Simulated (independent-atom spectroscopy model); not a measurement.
## X-ray reflectivity of CaF₂ / SiC

Model calculation of the specular X-ray reflectivity by Parratt recursion with Névot-Croce roughness and Henke factors; no beam divergence or background; θ is the grazing angle of incidence, not 2θ. Photon energy 8047.8 eV; layers from the top.

| layer | density (g/cm³) | thickness (nm) | roughness of its top (nm) |
| --- | --- | --- | --- |
| CaF₂ | 2.97 | 9.24 | 0.41 |
| SiC | 3.21 | substrate | 0.78 |

| θ (°) | log₁₀ R |
| --- | --- |
| 0.1 | -0.01 |
| 0.15 | -0.02 |
| 0.2 | -0.04 |
| 0.25 | -0.09 |
| 0.3 | -1.24 |
| 0.35 | -1.67 |
| 0.4 | -1.89 |
| 0.45 | -2.06 |
| 0.5 | -2.24 |
| 0.55 | -2.44 |
| 0.6 | -2.66 |
| 0.65 | -2.88 |
| 0.7 | -3.08 |
| 0.75 | -3.24 |
| 0.8 | -3.34 |
| 0.85 | -3.41 |
| 0.9 | -3.48 |
| 0.95 | -3.57 |
| 1 | -3.68 |
| 1.05 | -3.81 |
| 1.1 | -3.95 |
| 1.15 | -4.08 |
| 1.2 | -4.18 |
| 1.25 | -4.26 |
| 1.3 | -4.32 |
| 1.35 | -4.38 |
| 1.4 | -4.44 |
| 1.45 | -4.52 |
| 1.5 | -4.62 |
| 1.55 | -4.72 |
| 1.6 | -4.82 |
| 1.65 | -4.91 |
| 1.7 | -4.98 |
| 1.75 | -5.05 |
| 1.8 | -5.11 |
| 1.85 | -5.17 |
| 1.9 | -5.24 |
| 1.95 | -5.32 |
| 2 | -5.40 |
| 2.05 | -5.48 |
| 2.1 | -5.56 |
| 2.15 | -5.64 |
| 2.2 | -5.71 |
| 2.25 | -5.77 |
| 2.3 | -5.84 |
| 2.35 | -5.91 |
| 2.4 | -5.98 |
| 2.45 | -6.05 |
| 2.5 | -6.13 |
| 2.55 | -6.20 |

The reflectivity stays below one half from 0.3° on. Away from its ends the grid shows no minima deeper than 0.02 in log₁₀ R, and log₁₀ R is -6.2 at 2.55°.
